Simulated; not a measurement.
Computed with DFT PBE, scalar-relativistic, plane waves, PAW. All cells share a 420 eV cutoff and Γ-centred k meshes spaced at most about 0.3 Å⁻¹ (about 0.25 or finer for metals, 2π included). Spin is collinear in cells that carry moments; the others ran without spin or lost their moments.

Temperature and zero-point effects are left out.

Question: Order these relaxed structures of MoSe3 by energy, lowest first, with the energy over the lowest of them.
A.
(no moments)
```cif
data_structure
_symmetry_space_group_name_H-M 'P-62m'
_symmetry_Int_Tables_number 189
_cell_length_a 6.6906
_cell_length_b 6.6906
_cell_length_c 3.0056
_cell_angle_alpha 90.000
_cell_angle_beta 90.000
_cell_angle_gamma 120.000
_cell_volume 116.52
loop_
_atom_site_label
_atom_site_type_symbol
_atom_site_symmetry_multiplicity
_atom_site_Wyckoff_symbol
_atom_site_fract_x
_atom_site_fract_y
_atom_site_fract_z
_atom_site_occupancy
Mo1 Mo 1 a 0.00000 0.00000 0.00000 1
Se1 Se 3 g 0.29920 0.00000 0.50000 1
```

B.
(no moments)
```cif
data_structure
_symmetry_space_group_name_H-M 'P-31m'
_symmetry_Int_Tables_number 162
_cell_length_a 5.9334
_cell_length_b 5.9334
_cell_length_c 5.7888
_cell_angle_alpha 90.000
_cell_angle_beta 90.000
_cell_angle_gamma 120.000
_cell_volume 176.49
loop_
_atom_site_label
_atom_site_type_symbol
_atom_site_symmetry_multiplicity
_atom_site_Wyckoff_symbol
_atom_site_fract_x
_atom_site_fract_y
_atom_site_fract_z
_atom_site_occupancy
Mo1 Mo 2 d 0.66667 0.33333 0.50000 1
Se1 Se 6 k 0.67759 0.67759 0.23757 1
```

C.
(parallel moments up to 2.5 μB)
```cif
data_structure
_symmetry_space_group_name_H-M 'P4/mmm'
_symmetry_Int_Tables_number 123
_cell_length_a 3.7138
_cell_length_b 3.7138
_cell_length_c 7.2597
_cell_angle_alpha 90.000
_cell_angle_beta 90.000
_cell_angle_gamma 90.000
_cell_volume 100.13
loop_
_atom_site_label
_atom_site_type_symbol
_atom_site_symmetry_multiplicity
_atom_site_Wyckoff_symbol
_atom_site_fract_x
_atom_site_fract_y
_atom_site_fract_z
_atom_site_occupancy
Mo1 Mo 1 a 0.00000 0.00000 0.00000 1
Se1 Se 2 e 0.00000 0.50000 0.50000 1
Se2 Se 1 c 0.50000 0.50000 0.00000 1
```

D.
(parallel moments up to 0.3 μB)
```cif
data_structure
_symmetry_space_group_name_H-M 'P-6m2'
_symmetry_Int_Tables_number 187
_cell_length_a 3.2107
_cell_length_b 3.2107
_cell_length_c 11.1425
_cell_angle_alpha 90.000
_cell_angle_beta 90.000
_cell_angle_gamma 120.000
_cell_volume 99.48
loop_
_atom_site_label
_atom_site_type_symbol
_atom_site_symmetry_multiplicity
_atom_site_Wyckoff_symbol
_atom_site_fract_x
_atom_site_fract_y
_atom_site_fract_z
_atom_site_occupancy
Mo1 Mo 1 b 0.00000 0.00000 0.50000 1
Se1 Se 2 i 0.66667 0.33333 0.65384 1
Se2 Se 1 a 0.00000 0.00000 0.00000 1
```

Answer: A (0 meV/atom), D (57 meV/atom), B (125 meV/atom), C (837 meV/atom). Forms: A P-62m; D P-6m2; B P-31m; C P4/mmm. Counting Se atoms around Mo (those within 1.25 times the shortest such distance or 1.15 times the sum of covalent radii): A has Mo 6; D has Mo 6; B has Mo 6; C has Mo 4. C holds Se–Se nets (shortest 2.63 Å) (bonds between like non-metal atoms; other contacts aren't counted). All come from invented guesses.

Weakly bound directions are ill-defined at this level, which has no dispersion term (P-62m, P-6m2, P-31m, P4/mmm), and this can change margins and order among such cells. The magnetic state reached may not be the lowest. Cells relaxed within their symmetry can be saddle points. Some candidate types were left out of the draw beforehand, so a known form may be missing.
